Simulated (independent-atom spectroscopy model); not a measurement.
# X-ray reflectivity of Si₃N₄ / Si

Simulated: specular X-ray reflectivity by Parratt recursion with Névot-Croce roughness and Henke factors; no beam divergence or background; θ is the grazing angle of incidence, not 2θ. Photon energy 8047.8 eV; layers from the top.

```tsv
layer	density (g/cm³)	thickness (nm)	roughness of its top (nm)
Si₃N₄	2.82	7.75	0.42
Si	2.33	substrate	0.93
```

(θ (°), log₁₀ R): (0.100, -0.01), (0.150, -0.01), (0.200, -0.03), (0.250, -0.61), (0.300, -1.06), (0.350, -1.42), (0.400, -1.74), (0.450, -2.06), (0.500, -2.37), (0.550, -2.65), (0.600, -2.87), (0.650, -3.01), (0.700, -3.10), (0.750, -3.18), (0.800, -3.25), (0.850, -3.35), (0.900, -3.47), (0.950, -3.60), (1.000, -3.75), (1.050, -3.89), (1.100, -4.03), (1.150, -4.14), (1.200, -4.22), (1.250, -4.28), (1.300, -4.35), (1.350, -4.41), (1.400, -4.48), (1.450, -4.57), (1.500, -4.66), (1.550, -4.76), (1.600, -4.85), (1.650, -4.94), (1.700, -5.02), (1.750, -5.10), (1.800, -5.17), (1.850, -5.24), (1.900, -5.31), (1.950, -5.38), (2.000, -5.45), (2.050, -5.53), (2.100, -5.61), (2.150, -5.68), (2.200, -5.76), (2.250, -5.84), (2.300, -5.91), (2.350, -5.98), (2.400, -6.05), (2.450, -6.13), (2.500, -6.20), (2.550, -6.27)

The reflectivity stays below one half from 0.25° on. Away from its ends the grid shows no minima deeper than 0.02 in log₁₀ R, and log₁₀ R is -6.3 at 2.55°.
